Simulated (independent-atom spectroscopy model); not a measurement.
Electron backscattering and penetration of Y₂Ga₉Ru₃

Material: Y₂Ga₉Ru₃, density 7.932 g/cm³ (from a DFT-relaxed cell). Monte Carlo simulation with 6000 electron tracks, free-atom Dirac elastic cross sections and the Joy-Luo stopping power; no straggling, secondaries or channelling.

Beam tilt 0° from the normal.

| beam (keV) | backscatter coefficient | mean exit energy / beam energy | depth holding 99 % of tracks (nm) | median deposition depth (nm) | radius holding 90 % of exits (nm) |
| --- | --- | --- | --- | --- | --- |
| 2 | 0.34 | 0.69 | 35 | 10 | 16 |
| 3 | 0.34 | 0.71 | 62 | 18 | 30 |
| 7 | 0.34 | 0.71 | 220 | 66 | 120 |

Run: 0.35 s of CPU time on 1 thread of Intel(R) Xeon(R) Processor @ 2.60GHz (shared host), peak memory 0.87 GiB.
